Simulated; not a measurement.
PbI$_{2}$ (CdI2 type)

```
CELL_PARAMETERS angstrom
      4.55992     0.00000     0.00000
     -2.27996     3.94900     0.00000
      0.00000     0.00000     7.05391
ATOMIC_POSITIONS crystal
  Pb 0.00000 0.00000 0.00000
  I  0.33333 0.66667 0.26672
  I  0.66667 0.33333 0.73328
```

The volume is varied about the relaxed value V₀ at fixed cell shape. The atoms relax within the cell's symmetry.

All values below come from r2SCAN+rVV10 (plane waves to 500 eV, PAW, scalar-relativistic). k mesh 8×8×5 (Γ-centred), Fermi-Dirac smearing 0.05 eV. The energy includes the smearing's −TS. PbI2 was relaxed with its symmetry unable to fall. Spin-orbit coupling is left out, though I and Pb are heavy. ΔE is measured from the relaxed starting cell.

**Question.** Predict the ΔE (eV/atom) at V/V₀ = 0.840, 0.880, 0.920, 0.960, 1.040, 1.080, 1.120, 1.160.

**Answer.** 
```json
[
 {"V/V₀": "0.840", "ΔE (eV/atom)": "0.0785"},
 {"V/V₀": "0.880", "ΔE (eV/atom)": "0.0391"},
 {"V/V₀": "0.920", "ΔE (eV/atom)": "0.0155"},
 {"V/V₀": "0.960", "ΔE (eV/atom)": "0.0035"},
 {"V/V₀": "1.040", "ΔE (eV/atom)": "0.0027"},
 {"V/V₀": "1.080", "ΔE (eV/atom)": "0.0099"},
 {"V/V₀": "1.120", "ΔE (eV/atom)": "0.0201"},
 {"V/V₀": "1.160", "ΔE (eV/atom)": "0.0326"}
]
```

(Under strain, the slope of the energy per volume gives the stress and its curvature an elastic modulus.)
